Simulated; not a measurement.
# Two-dimensional H2Sb, first-principles data

H2Sb:
```xyz
3
Lattice="3.4778 0.0000 0.0000 -1.7389 3.0118 0.0000 0.0000 0.0000 29.0000" Properties=species:S:1:pos:R:3 pbc="T T F"
H      0.0000     2.0079    13.7124
Sb     0.0000     0.0000    14.5000
H      1.7389     1.0039    15.2876
```
The layer is periodic in x and y and isolated along z.

Method: the unnamed program at the r²SCAN+D4 level (PAW). Lattice and atoms are relaxed at this level; other levels are named.

### Structure

```
Quantity                                    Result
-------------------------------------  -----------
In-plane lattice                       a = 3.478 Å
Distance between the outermost nuclei       1.58 Å
```

### Electronic structure

```
Property                        Result
----------------------------  --------
Electronic character          metallic
Work function                  4.62 eV
Gap with spin–orbit coupling      none
```

Space group P-3m1 (1T). The layer was typed in or built on a layer type; whether it exists free-standing was not checked. Symmetry was held in the r²SCAN+D4 relaxation; whether a distortion lowers the energy is not shown. Spin–orbit coupling is left out wherever it is not named.

Potentials: the later of the program's two PAW sets.
